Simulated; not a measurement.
PbO2 and its competing phases

Level of theory: DFT PBE+D3(BJ), scalar-relativistic, plane waves, PAW. Settings: cutoff 420 eV, Γ-centred meshes spaced at most about 0.3 Å⁻¹, and about 0.25 Å⁻¹ or finer for metals (2π included), Gaussian smearing. No spin polarisation.

Energies over the elements count from the elements' standard structures at the same level (O₂ as a molecule), with no fitted energy shifts.

Temperature and zero-point effects are left out. These runs have no spin–orbit coupling, which can matter for Pb.

The competitors are the elements and 5 reference phases of this chemical system (from databases or known types: Pb2O, Pb2O3, Pb3O4, PbO, PbO2), relaxed at the same level; other known phases may be missing.

The candidate was reached from: close-packed anion layers stacked AB, repeated with a shift to C.

```cif
data_structure
_symmetry_space_group_name_H-M 'R-3m:H'
_symmetry_Int_Tables_number 166
_cell_length_a 3.4836
_cell_length_b 3.4836
_cell_length_c 11.8230
_cell_angle_alpha 90.000
_cell_angle_beta 90.000
_cell_angle_gamma 120.000
_cell_volume 124.25
loop_
_atom_site_label
_atom_site_type_symbol
_atom_site_symmetry_multiplicity
_atom_site_Wyckoff_symbol
_atom_site_fract_x
_atom_site_fract_y
_atom_site_fract_z
_atom_site_occupancy
Pb1 Pb 3 b 0.66667 0.33333 0.83333 1
O1 O 6 c 0.00000 0.00000 0.74960 1
```

Task: Where does it stand against these competitors?

Result: Not the lowest form: another structure of the same formula lies lower. Its formation energy is -0.781 eV/atom. The lowest competing phase at this composition is this:

```csv
phase,space group,source,share of atoms,ΔE_f (eV/atom)
PbO2,P4_2/mnm (No. 136),Materials Project,1.0000,-0.861
```

The candidate lies 80 meV/atom above this phase. The candidate matches no cell in the subsets of the Crystallography Open Database and the Materials Project at hand. It is metastable at best. Checks: no imaginary mode at Γ (other wave vectors untested). It has the cadmium chloride type.
